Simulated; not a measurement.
Input:

Input:
```yaml
crystal:
  lattice:
    - [0.0, 2.2377225054, 2.2377225054]
    - [2.2377225054, 0.0, 2.2377225054]
    - [2.2377225054, 2.2377225054, 0.0]
  atoms:
    - { symbol: Ta, position: [0.0, 0.0, 0.0] }
    - { symbol: C, position: [0.5, 0.5, 0.5] }
kpoints:
  mp_grid: { grid: [16, 16, 16] }
basis: { xc_grid: 2 }
hamiltonian:
  xc: pbe
  pseudopotentials: { paw: { folder: ./paw }, kind: paw }
scf:
  occupations: { method: gaussian, width: 0.05 }
relax:
  f_tol: 0.01
  max_steps: 60
  cell: { stress_tol: 0.03 }
output: { eigenvalues: true }
```

Output (shortened):

```
Pseudopotential: Ta, paw, valence charge 13
Pseudopotential: C, paw, valence charge 4
Functional definition: PBE
Crystal: 2 atoms, lattice volume = 22.410 Å³
Basis set: ecut = 420 eV, 411 PW (Γ), exchange–correlation on 48×48×48 points (8 copies of the dense FFT grid, shifted against one another)
Bands: 13, of which v1, the nominal top of the filled ones, is band 9 counted from 1 (8 counted from 0)
Symmetry: 48 space group operations
Space group: Fm-3m (ITA 225), of the structure as read, at distance tolerance 2.8e-5 Å
k-points: 145 of 4096
SCF iter   1: F=—  HF=-10186.337586 eV  |F-HF|=—  |Δ(HF+E_count)|=         —  Δρ=1.10e-1  dr2=3.84e0  ethr=3.10e-3  ⟨swp⟩=5.2  Hψ=9092  notcnv=0
preconditioner: auto → none
SCF iter   2: F=—  HF=-10185.841875 eV  |F-HF|=—  |Δ(HF+E_count)|=   4.96e-1  Δρ=7.53e-2  dr2=1.84e0  ethr=3.10e-3  ⟨swp⟩=2.0  Hψ=3531  notcnv=0  defer=61
SCF iter   3: F=—  HF=-10185.379630 eV  |F-HF|=—  |Δ(HF+E_count)|=   4.62e-1  Δρ=7.07e-3  dr2=1.24e-2  ethr=3.10e-3  ⟨swp⟩=2.1  Hψ=3085  notcnv=0  defer=61
SCF iter   4: F=—  HF=-10185.378548 eV  |F-HF|=—  |Δ(HF+E_count)|=   1.08e-3  Δρ=8.45e-4  dr2=5.70e-5  ethr=7.29e-5  ⟨swp⟩=1.7  Hψ=3239  notcnv=0  defer=63
SCF iter   5: F=—  HF=-10185.378685 eV  |F-HF|=—  |Δ(HF+E_count)|=   1.37e-4  Δρ=1.95e-4  dr2=6.08e-6  ethr=3.35e-7  ⟨swp⟩=2.1  Hψ=2970  notcnv=0  defer=63
SCF iter   6: F=—  HF=-10185.378683 eV  |F-HF|=—  |Δ(HF+E_count)|=   2.34e-6  Δρ=6.26e-5  dr2=5.76e-7  ethr=3.58e-8  ⟨swp⟩=2.0  Hψ=3061  notcnv=0  defer=63
SCF iter   7: F=-10185.378682 eV  HF=-10185.378683 eV  |F-HF|=3.02e-8  |Δ(HF+E_count)|=   2.58e-7  Δρ=1.57e-5  dr2=4.13e-8  ethr=5.88e-10  ⟨swp⟩=6.8  Hψ=8701  notcnv=0
SCF 1 converged in 7 iterations: F = -10185.378682 eV  dr2 = 4.13e-8
relax step   1: F+E_penalty+E_count = -10185.37868249 eV  Δ(F+E_penalty+E_count) = +0.000e0 eV  max|allowed force component| = 0.0 eV/Å  Δτ_max = 0.0000 Å  P = -0.007 GPa  Ω = 22.410 Å³  (7 SCF iters, dr2 threshold 1.00e-7 eV, accepted)
Crystal: 2 atoms, lattice volume = 22.410 Å³
iter 1 solved again at ethr=2.90e-8 eV; its pass at ethr=3.10e-3 eV (dr2=4.93e-6 eV) is discarded
SCF iter   1: F=—  HF=-10185.378683 eV  |F-HF|=—  |Δ(HF+E_count)|=         —  Δρ=1.56e-5  dr2=4.10e-8  ethr=2.90e-8  ⟨swp⟩=3.0  Hψ=14389  notcnv=0
preconditioner: auto → none
SCF iter   2: F=—  HF=-10185.378682 eV  |F-HF|=—  |Δ(HF+E_count)|=   7.78e-7  Δρ=5.05e-6  dr2=4.25e-9  ethr=2.41e-10  ⟨swp⟩=2.3  Hψ=3004  notcnv=0
SCF iter   3: F=—  HF=-10185.378682 eV  |F-HF|=—  |Δ(HF+E_count)|=   1.26e-9  Δρ=8.41e-7  dr2=1.24e-10  ethr=2.50e-11  ⟨swp⟩=2.8  Hψ=3161  notcnv=0
iter 4 did not close the SCF: its close was put off for the readings that it lacked (scf_convergence_deferred on its scf_iter line)
SCF iter   4: F=-10185.378682 eV  HF=-10185.378682 eV  |F-HF|=3.64e-12  |Δ(HF+E_count)|=  2.36e-11  Δρ=6.47e-8  dr2=7.25e-13  ethr=1.00e-12  ⟨swp⟩=1.7  Hψ=2264  notcnv=0
iter 5 did not close the SCF: its close was put off for the readings that it lacked (scf_convergence_deferred on its scf_iter line)
SCF iter   5: F=-10185.378682 eV  HF=-10185.378682 eV  |F-HF|=3.64e-12  |Δ(HF+E_count)|=  1.82e-12  Δρ=9.26e-9  dr2=5.94e-15  ethr=1.00e-12  ⟨swp⟩=1.0  Hψ=1885  notcnv=0
iter 6 did not close the SCF: its close was put off for the readings that it lacked (scf_convergence_deferred on its scf_iter line)
SCF iter   6: F=-10185.378682 eV  HF=-10185.378682 eV  |F-HF|=5.46e-12  |Δ(HF+E_count)|=  1.82e-12  Δρ=9.53e-10  dr2=2.45e-16  ethr=1.00e-12  ⟨swp⟩=1.0  Hψ=1885  notcnv=0
iter 7 did not close the SCF: its close was put off for the readings that it lacked (scf_convergence_deferred on its scf_iter line)
SCF iter   7: F=-10185.378682 eV  HF=-10185.378682 eV  |F-HF|=3.64e-12  |Δ(HF+E_count)|=  5.46e-12  Δρ=2.45e-10  dr2=1.02e-17  ethr=1.00e-12  ⟨swp⟩=1.0  Hψ=1885  notcnv=0
SCF iter   8: F=-10185.378682 eV  HF=-10185.378682 eV  |F-HF|=3.64e-12  |Δ(HF+E_count)|=  1.82e-12  Δρ=2.56e-11  dr2=1.04e-19  ethr=1.00e-12  ⟨swp⟩=1.8  Hψ=4651  notcnv=0
SCF 2 converged in 8 iterations: F = -10185.378682 eV  dr2 = 1.04e-19
relax step   2: F+E_penalty+E_count = -10185.37868250 eV  Δ(F+E_penalty+E_count) = -1.342e-8 eV  max|allowed force component| = 0.0 eV/Å  Δτ_max = 0.0000 Å  P = -0.006 GPa  Ω = 22.410 Å³  stress off target by 5.56e-3 GPa  SCF on the basis re-selected at this …
basis re-selected at this cell: Δ(F+E_penalty+E_count) = -1.342e-8 eV, ΔP = +0.001 GPa vs the last step
the relaxation is at rest under the 48 symmetry operations that the run kept from its start: a minimum is not shown …
SCF converged after 8 iterations
Stability not checked: this state was not tested for a lower state beside it, because too few of the mixer's solves of this state at the end of the SCF gave a …
Free energy (F): -10185.378682 eV
Harris-Foulkes:  -10185.378682 eV  (|F-HF|=3.64e-12)
Internal energy: -10185.378255 eV  (E = F + TS)
E sigma→0 (E₀):  -10185.378469 eV
Entropy (-TS):   -0.000428 eV (-0.214 meV/atom)
Fermi energy:    19.594286 eV
--- Per-component energies (eV) ---
  E_band       = -70.656238
  E_kinetic    = 479.359610
  E_local      = -554.335190  (includes V_loc(G=0)·N_el)
  E_nonlocal   = 12.562390
  E_hartree    = 197.710142
  E_xc         = -369.209117
  E_vxc        = -292.933201  (∫ρ·V_xc dr)
  E_paw        = -8404.612701  (= ΣΔE_a)
  E_vpaw       = -110.730253  (= ΣTr[D̂ρ^β])
  E_aug_tail   = 0.000121  (compensation charges beyond the density's cutoff)
  E_ewald      = -1546.853510
  E_smearing   = -0.000428  (= −TS)
  E_closure    =  0.000000  (closes the sum)
  Σ components = -10185.378682   (vs F -10185.378682, Δ=0.00e0)
  [band-id]    e_kinetic+e_local+e_nonlocal+2·e_hartree+e_vxc+e_vpaw+e_augmentation_tail = -70.656238   (vs E_band -70.656238, Δ=-5.07e-9)
--- Forces (eV/Å), atoms counted from 1 ---
  atom   1  Ta     0.00000000     0.00000000     0.00000000
  atom   2  C      0.00000000     0.00000000     0.00000000
  max |Σ_I F_I| component: 0.0 eV/Å
--- Stress (GPa, compression-positive) ---
       -0.005560       0.000000       0.000000
        0.000000      -0.005560       0.000000
        0.000000       0.000000      -0.005560
  P = ⅓ Tr σ = -0.0056 GPa (-0.056 kbar)
--- Band table (eV; the first three rows and the last of 145) ---
  k-point 0: bands = ["-49.1607", "-15.4124", "-15.4124", "-15.4124", "4.9142", "18.3267", "18.3267", "18.3267", "19.1258", "19.1258", "19.1258", "20.2827", "20.2827"]
  k-point 1: bands = ["-49.1590", "-15.4399", "-15.4152", "-15.4152", "5.0221", "17.7187", "18.0575", "18.0575", "18.7967", "18.7967", "19.4959", "21.0959", "21.0959"]
  k-point 2: bands = ["-49.1543", "-15.5176", "-15.4230", "-15.4230", "5.3379", "16.6893", "17.1921", "17.1921", "18.9774", "18.9774", "19.9086", "22.4159", "22.4159"]
  k-point 144: bands = ["-49.1026", "-15.8373", "-15.8373", "-15.6605", "7.8720", "14.3862", "14.6723", "14.6723", "21.2120", "21.2120", "23.6696", "24.5025", "25.8717"]
--- Relaxed structure (1 steps of the walk, 1 accepted, 1 SCFs on fresh bases) ---
  F+E_penalty+E_count = -10185.37868250 eV   max|allowed force component| = 0.0 eV/Å   (the final SCF, on the basis selected at the relaxed cell)
  cell:  # Å, volume = 22.4104 Å³
    - [0.0, 2.2377225054, 2.2377225054]
    - [2.2377225054, 0.0, 2.2377225054]
    - [2.2377225054, 2.2377225054, 0.0]
  atoms:
    - { symbol: Ta, position: [0.0, 0.0, 0.0] }
    - { symbol: C, position: [0.5, 0.5, 0.5] }
```

Cost: around 4 core-seconds (rough) on shared cores.

The PBE relaxation kept the symmetry of its start. The run is not spin-polarised. Spin–orbit coupling is left out wherever it is not named.

Potentials: the earlier of the program's two PAW sets.

The program is a plane-wave DFT code.
